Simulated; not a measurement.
Problem. SrAl2H2 in space group P-3m1 (No. 164; H on 2d, Al on 2d, Sr on 1a) is relaxed with the unnamed program at the PBE level (PAW). What lattice parameters of the conventional cell result?

Solution. a = 4.537 Å, c = 4.707 Å.

Problem. Give the free coordinates with the occupied sites.

Solution. In one choice of origin and axes:

```csv
atom,site,symmetry,x,y,z
H,2d,3m.,0.3333,0.6667,0.0965
Al,2d,3m.,0.3333,0.6667,0.4617
Sr,1a,-3m.,0.0000,0.0000,0.0000
```

Problem. Is it a metal or does it have a gap at this level?

Solution. No gap at this level.

The workflow started from an entry of the Crystallography Open Database (COD). Whether it is the stable phase at ambient conditions was not checked. The cell was relaxed with PBE under the symmetry of its start; its stability against distortions is not shown here. Spin–orbit coupling is left out wherever it is not named.

Potentials: the later of the program's two PAW sets.
